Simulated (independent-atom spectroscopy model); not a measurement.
# Angle-resolved photoemission from 1.5 nm NiO on Si

Calculated: angle-resolved photoelectron peak ratio of a uniform film on a substrate, with effective attenuation lengths from TPP-2M inelastic mean free paths (nominal band gaps) corrected for elastic scattering by the single-scattering albedo, Dirac-Hartree-Slater cross sections, magic-angle geometry in the dipole approximation. Angles are from the surface normal. Film NiO (5.99 g/cm³) on Si (2.33 g/cm³), photon energy 1253.6 eV, peaks Ni 2p3/2 (film) and Si 2s (substrate).

Attenuation lengths: 0.745 nm for the film peak in the film, 1.71 nm for the substrate peak in the film and 2.33 nm in the substrate.

The ratio is R = R∞·[1 − exp(−d/(L_f cos θ))]/exp(−d/(L_s cos θ)), with L_f and L_s the first two lengths and R∞ = 4.879 the ratio of the bulk signals, which holds the third.

| emission angle (°) | film/substrate ratio |
| --- | --- |
| 0 | 10.2 |
| 10 | 10.3 |
| 20 | 10.9 |
| 30 | 12.1 |
| 40 | 14.2 |
| 45 | 15.9 |
| 50 | 18.2 |
| 55 | 21.8 |
